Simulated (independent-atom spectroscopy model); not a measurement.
# X-ray reflectivity of Fe / WSe₂ / Si₃N₄ / InSb / Si

Model calculation of the specular X-ray reflectivity by Parratt recursion with Névot-Croce roughness and Henke factors; no beam divergence or background; θ is the grazing angle of incidence, not 2θ. Photon energy 8047.8 eV; layers from the top.

```
layer  density (g/cm³)  thickness (nm)  roughness of its top (nm)
   Fe             6.95            3.01                       0.53
 WSe₂              9.3            7.67                       0.61
Si₃N₄             2.89            7.65                       0.14
 InSb              5.4            5.33                       0.48
   Si             2.33       substrate                       0.49
```

(θ (°), log₁₀ R): (0.090, -0.02), (0.130, -0.04), (0.170, -0.05), (0.210, -0.06), (0.250, -0.09), (0.290, -0.13), (0.330, -0.24), (0.370, -0.32), (0.410, -0.40), (0.450, -0.63), (0.490, -1.21), (0.530, -2.69), (0.570, -2.35), (0.610, -2.45), (0.650, -2.48), (0.690, -2.05), (0.730, -1.93), (0.770, -2.09), (0.810, -2.49), (0.850, -3.19), (0.890, -4.36), (0.930, -3.95), (0.970, -3.08), (1.010, -2.69), (1.050, -2.57), (1.090, -2.67), (1.130, -2.98), (1.170, -3.45), (1.210, -3.61), (1.250, -3.63), (1.290, -4.10), (1.330, -5.12), (1.370, -3.70), (1.410, -3.31), (1.450, -3.23), (1.490, -3.33), (1.530, -3.55), (1.570, -3.80), (1.610, -4.05), (1.650, -4.41)

The reflectivity stays below one half from 0.37° on. Away from its ends the grid shows 4 minima deeper than 0.02 in log₁₀ R, and log₁₀ R is -4.4 at 1.65°.
